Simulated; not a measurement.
# MgO, first-principles data

MgO:
```yaml
crystal:
  lattice:
    - [3.45166, 0.00000, 0.00000]
    - [-1.72583, 2.98923, 0.00000]
    - [0.00000, 0.00000, 4.13954]
  atoms:
    - { symbol: Mg, position: [0.66667, 0.33333, 0.75000] }
    - { symbol: Mg, position: [0.33333, 0.66667, 0.25000] }
    - { symbol: O, position: [0.66667, 0.33333, 0.25000] }
    - { symbol: O, position: [0.33333, 0.66667, 0.75000] }
```

Space group P6_3/mmc (No. 194); conventional cell a = 3.452 Å, b = 3.452 Å, c = 4.140 Å, α = 90.00°, β = 90.00°, γ = 120.00°.

Method: DFT-LDA with PAW potentials. Structure relaxed to zero pressure with the same functional. Other levels are named where they apply.

Cell and energy:

Volume per atom: 10.68 Å³
Density: 3.13 g/cm³
Formation energy from the elements (no fitted shifts): -2.82 eV/atom

Electronic structure:

- Band gap = 3.49 eV (direct)
- Valence-band maximum = at Γ
- Conduction-band minimum = at Γ
- Electron effective mass = 0.35, 0.35, 0.39 mₑ (principal values)
- Weight of the conduction-edge state by species (Voronoi cells) = O 51 %, Mg 49 %
- Hole effective mass = 0.40, 2.0, 2.0 mₑ (principal values)
- Weight of the valence-edge state by species (Voronoi cells) = O 94 %, Mg 6 %

Mechanics:

- Bulk modulus (Birch–Murnaghan fit) = 1410 kbar
- Pressure derivative B′ = 4.1
- Elastic constants (relaxed ions, GPa) = C11 = 197, C12 = 137, C13 = 79.9, C33 = 287, C44 = 119
- Mechanical stability = stable (all eigenvalues of C positive)
- Hill bulk and shear moduli = 141 and 65.9 GPa
- Young's modulus = 171 GPa
- Poisson's ratio = 0.30
- Debye temperature from the elastic constants = 693 K

Dielectric response:

Electronic dielectric constant ε∞ (DFPT): 3.00 (xx = yy), 3.02 (zz)
Static dielectric constant ε0 (ions relaxed, cell fixed): 5.86 (xx = yy), 9.18 (zz)
Born charges (a third of the trace): Mg +1.84, O -1.84 e

Phonons:

- Highest zone-centre frequency (without LO–TO term) = 551 cm⁻¹
- Zone-centre stability = no imaginary mode at Γ
- Dynamical stability on the path = stable (no imaginary branch)
- Zero-point energy = 75.9 meV/atom
- Vibrational entropy at 300 K = 13.8 J/(K·mol of atoms)

The workflow started from a Materials Project entry (that database holds measured and hypothetical structures alike); the Crystallography Open Database copy checked does not list it. It is not the phase usual at ambient conditions (space group No. 225). Symmetry was held in the LDA relaxation. The references are the lowest solids computed at this level, not always the standard phases (solids in place of the gases).

Potentials: the earlier of the program's two PAW sets. The files were generated under PBE; for other functionals the program regenerates the frozen cores, and for LDA and PBEsol the local potential too.
